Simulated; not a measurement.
Crystals of one structure type (zinc blende) and one family of elements, relaxed and computed with PBEsol in a plane-wave PAW code.

| crystal | V (Å³/atom) | B₀ by P(V) fit (GPa) |
|---|---|---|
| BN | 5.86 | 385 |
| GaN | 11.38 | 188 |
| BAs | 13.55 | 140 |
| AlP | 20.46 | ? |
| AlAs | 22.84 | 72.1 |
| InP | 25.39 | 66.8 |
| AlSb | 29.18 | 53.7 |

Fit a straight line to ln B₀ against ln V and predict the withheld value.

Least squares on the 6 shown rows: ln B₀ = -1.23 × ln V + (8.157), with a scatter of 4 %. For AlP this gives 85.1. The run itself gave 86.8, within the scatter.

All cells were relaxed under the symmetry of their starts (and spin orders); stability against distortions was not tested throughout. Spin–orbit coupling is left out wherever it is not named.

Potentials: the later of the program's two PAW sets.
